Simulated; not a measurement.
# B₂Ir₂Rh: settings compared

The input file (plane waves):

```yaml
crystal:
  lattice:
    - [0.0, 2.94284653, 0.0]
    - [2.94284653, 0.0, 0.0]
    - [1.47142276, 1.47142276, -6.26726686]
  atoms:
    - { symbol: Ir, position: [0.37347, 0.37347, 0.25306] }
    - { symbol: Ir, position: [0.62653, 0.62653, 0.74694] }
    - { symbol: B, position: [0.75, 0.25, 0.5] }
    - { symbol: B, position: [0.25, 0.75, 0.5] }
    - { symbol: Rh, position: [0.0, 0.0, 0.0] }
  symmetry: { tolerance: 0.0003 }
kpoints:
  mp_grid: { grid: [6, 6, 6], shift: [0, 0, 0] }
magnetization:
  spin_polarized: false
scf:
  occupations: { method: cold, width: 0.1901 }
hamiltonian:
  pseudopotentials: { kind: paw }
  xc: r2scan
basis:
  ecutwfc: 500
output:
  forces: true
  stress: true
  eigenvalues: true
relax:
  max_steps: 40
  cell: {}
```

Launch command:

```bash
dft run input.yaml --threads 1 --pin off --max-ram 2560MiB --backend cpu --events-out ev --progress --plain --runs-dir out
```

Origin of the cell: a known structure type with other elements, at an estimated volume, so it need not be a known compound.

Output of this run (shortened):

```
SCF iter   1: F=—  HF=-30625.435660 eV  Δρ=2.29e-2  dr2=2.33e-1  dr2_τ=3.18e-1
SCF iter   2: F=—  HF=-30625.532566 eV  S|Δr|=    0.00e0  Δρ=1.08e-2  dr2=5.94e-2  dr2_τ=1.59e-2  defer=6
SCF iter   3: F=—  HF=-30625.531490 eV  S|Δr|=    0.00e0  Δρ=5.81e-3  dr2=1.31e-2  dr2_τ=1.81e-3  defer=6
SCF iter   4: F=—  HF=-30625.531883 eV  S|Δr|=    0.00e0  Δρ=2.51e-3  dr2=2.88e-3  dr2_τ=1.13e-4  defer=6
SCF iter   5: F=—  HF=-30625.531961 eV  S|Δr|=    0.00e0  Δρ=5.37e-4  dr2=1.73e-4  dr2_τ=7.12e-6  defer=6
SCF iter   6: F=—  HF=-30625.531983 eV  S|Δr|=    0.00e0  Δρ=1.38e-4  dr2=1.42e-5  dr2_τ=3.48e-7  defer=6
SCF iter   7: F=—  HF=-30625.531978 eV  S|Δr|=    0.00e0  Δρ=5.53e-5  dr2=4.75e-7  dr2_τ=9.20e-8  defer=6
SCF iter   8: F=-30625.531978 eV  HF=-30625.531978 eV  S|Δr|=    0.00e0  Δρ=1.14e-5  dr2=3.51e-8  dr2_τ=1.85e-9
relax step   1: F+E_penalty+E_count = -30625.531978 eV  Δ(F+E_penalty+E_count) = +0.000e0 eV  max|allowed force component| = 2.471e0 eV/Å  Δτ_max = 0.0000 Å  P = +16.685 GPa  Ω = 54.277 Å³  ( […]
relax step   2: F+E_penalty+E_count = -30626.166316 eV  Δ(F+E_penalty+E_count) = -6.343e-1 eV  max|allowed force component| = 2.717e-1 eV/Å  Δτ_max = 0.0950 Å  P = -1.744 GPa  Ω = 57.527 Å³ […]
relax step   3: F+E_penalty+E_count = -30626.505496 eV  Δ(F+E_penalty+E_count) = -3.392e-1 eV  max|allowed force component| = 2.162e-1 eV/Å  Δτ_max = 0.0396 Å  P = -1.860 GPa  Ω = 57.211 Å³ […]
relax step   4: F+E_penalty+E_count = -30626.591401 eV  Δ(F+E_penalty+E_count) = -8.591e-2 eV  max|allowed force component| = 1.793e-1 eV/Å  Δτ_max = 0.0108 Å  P = -1.184 GPa  Ω = 56.481 Å³ […]
relax step   5: F+E_penalty+E_count = -30626.604944 eV  Δ(F+E_penalty+E_count) = -1.354e-2 eV  max|allowed force component| = 1.620e-1 eV/Å  Δτ_max = 0.0013 Å  P = +0.474 GPa  Ω = 56.396 Å³ […]
relax step   6: F+E_penalty+E_count = -30626.605884 eV  Δ(F+E_penalty+E_count) = -9.397e-4 eV  max|allowed force component| = 1.266e-3 eV/Å  Δτ_max = 0.0035 Å  P = -0.044 GPa  Ω = 56.411 Å³ […]
relax step   7: F+E_penalty+E_count = -30626.605889 eV  Δ(F+E_penalty+E_count) = -5.066e-6 eV  max|allowed force component| = 8.716e-6 eV/Å  Δτ_max = 0.0000 Å  P = -0.002 GPa  Ω = 56.404 Å³ […]
relax step   8: F+E_penalty+E_count = -30626.609801 eV  Δ(F+E_penalty+E_count) = -3.912e-3 eV  max|allowed force component| = 9.312e-4 eV/Å  Δτ_max = 0.0000 Å  P = +0.032 GPa  Ω = 56.404 Å³  stress off target by 1.24e-1 GPa […]
relax step   9: F+E_penalty+E_count = -30626.609805 eV  Δ(F+E_penalty+E_count) = -4.226e-6 eV  max|allowed force component| = 1.763e-4 eV/Å  Δτ_max = 0.0002 Å  P = +0.002 GPa  Ω = 56.408 Å³ […]
relax step  10: F+E_penalty+E_count = -30626.609805 eV  Δ(F+E_penalty+E_count) = -6.738e-9 eV  max|allowed force component| = 1.721e-4 eV/Å  Δτ_max = 0.0000 Å  P = +0.002 GPa  Ω = 56.408 Å³  stress off target by 3.08e-3 GPa […]
SCF 10 converged in 6 iterations: F = -30626.609805 eV  dr2 = 1.32e-11
basis re-selected at this cell: Δ(F+E_penalty+E_count) = -6.738e-9 eV, ΔP = -0.000 GPa vs the last step (what re-selecting the basis moved, of the pressure what is left beyond the Pulay corre […]
SCF converged after 6 iterations
Stability not checked: this state was not tested for a lower state beside it, because cold or Methfessel-Paxton smearing, or corrected tetrahedra, fill the levels in a way that the test cannot read (fill_not_monotonic; […]
Free energy (F): -30626.609805 eV
Harris-Foulkes:  -30626.609805 eV  (|F-HF|=2.18e-11)
Internal energy: -30626.624127 eV  (E = F + TS)
E sigma→0 (E₀):  -30626.614579 eV
Entropy (-TS):   0.014322 eV (2.864 meV/atom)
Fermi energy:    20.558893 eV
--- Per-component energies (eV) ---
  E_band       = -413.438041
  E_kinetic    = 1918.031651
  E_local      = -4530.963862  (includes V_loc(G=0)·N_el)
  E_nonlocal   = 525.466319
  E_hartree    = 1716.488902
  E_xc         = -791.453278
  E_vxc        = -1065.548537  (∫ρ·V_xc dr)
  E_paw        = -22264.002506  (= ΣΔE_a)
  E_vpaw       = -760.323313  (= ΣTr[D̂ρ^β])
  E_aug_tail   = 0.000609  (compensation charges beyond the density's cutoff)
  E_vtau       = 66.921242  (kinetic-family band-sum trace: ∫τ·v_τ [+ j·A + Jᵃ·Aᵃ] dr)
  E_ewald      = -7199.151331
  E_core_change = -1.040631  (= ΣΔE_core)
  E_smearing   = 0.014322  (= −TS)
  Σ components = -30626.609805   (vs F -30626.609805, Δ=0.00e0)
--- Forces (eV/Å), atoms counted from 1 ---
  atom   1  Ir     0.000000     0.000000     0.000172
  atom   2  Ir    -0.000000    -0.000000    -0.000172
  atom   3  B      0.000000    -0.000000    -0.000000
  atom   4  B     -0.000000     0.000000     0.000000
  atom   5  Rh     0.000000    -0.000000     0.000000
  max |Σ_I F_I| component: 1.39e-17 eV/Å
--- Stress (GPa, compression-positive) ---
        0.003081       0.000000      -0.000000
        0.000000       0.003081      -0.000000
       -0.000000      -0.000000       0.000579
  P = ⅓ Tr σ = 0.0022 GPa (0.022 kbar)
--- Relaxed structure (8 steps of the walk, 8 accepted, 2 SCFs on fresh bases) ---
  F+E_penalty+E_count = -30626.609805 eV   max|allowed force component| = 1.721e-4 eV/Å   (the final SCF, on the basis selected at the relaxed cell)
  cell:  # Å, volume = 56.4084 Å³
    - [-2.280e-15, 2.819446, -1.135e-7]
    - [2.819446, -2.280e-15, -1.135e-7]
    - [1.409722, 1.409722, -7.096041]
  atoms:
    - { symbol: Ir, position: [0.362025, 0.362025, 0.275949] }
    - { symbol: Ir, position: [0.637975, 0.637975, 0.724051] }
    - { symbol: B, position: [0.750000, 0.250000, 0.5] }
    - { symbol: B, position: [0.250000, 0.750000, 0.5] }
    - { symbol: Rh, position: [2.491e-19, 2.491e-19, -4.982e-19] }
```

The same input was run again with these changes:

1. `scf.algorithm` default → density_mixing
2. `scf.n_extra_bands` default → 16
3. `hamiltonian.hubbard` default → { sites: [{ species: Rh, l: d, u_eff: 3.0 }], double_counting: fll }
4. `scf.convergence.dr2_threshold` default → 1.0e-14; `scf.max_iter` default → 80

```csv
run,end,SCF iterations,volume (Å³/atom),max force component (eV/Å),moment (μB),ΔE(σ→0) (meV/atom)
base,converged,71,11.28,0.000,–,0
1,converged,71,11.28,0.000,–,0.00
2,converged,70,11.28,0.000,–,0.00
3,converged,72,11.29,0.000,–,–
4,converged,130,11.28,0.000,–,0.00
```

Energies are compared only where functional, datasets, charge and starting cell are the same.

Caveats of the base run: no moments, though an odd count or open d shells may carry them; no spin-orbit coupling, though heavy elements are present; the k mesh is coarse if the cell is a metal; the relaxation held the start's symmetry, so the end may be a saddle point; wide smearing.

The base run took 90 s of wall time on 1 CPU thread(s) of a shared host, from the program's own first density.
